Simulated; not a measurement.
**GaN: a form to analyse**

The cell below is in an arbitrary setting: basis, origin, orientation and order of atoms are not standard.

```
GaN
1.0
   -1.81301    -2.52023    -0.21273
    1.94779     4.11945     2.87885
   -5.59139     4.21174    -2.24369
Ga N
3 3
Cartesian
 -2.61796   2.52245   0.35759
 -3.57523   5.18646  -0.28393
 -1.72802  -0.94122  -0.33392
 -5.41365   4.62832  -0.76425
 -4.52372   1.16465  -1.45577
 -0.77954   3.08059   0.83791
```

Q: Determine the space group and list the independent atoms.

A: Hexagonal, point group 622, Pearson symbol hP6; the primitive cell holds 6 atoms. Sites, in one of the equivalent choices of origin:

Space group P6₄22 (No. 181); a = 3.112 Å, b = 3.112 Å, c = 7.351 Å, α = 90.00°, β = 90.00°, γ = 120.00°

| atom | site | symmetry | x | y | z |
|---|---|---|---|---|---|
| Ga | 3d | 222 | 0.5000 | 0.0000 | 0.5000 |
| N | 3c | 222 | 0.5000 | 0.0000 | 0.0000 |

Cell and atoms are relaxed ones (r2SCAN+D4, not spin-polarised). The cell is a decorated prototype, which may or may not be a known phase. By spglib and pymatgen, symprec 0.01 Å.
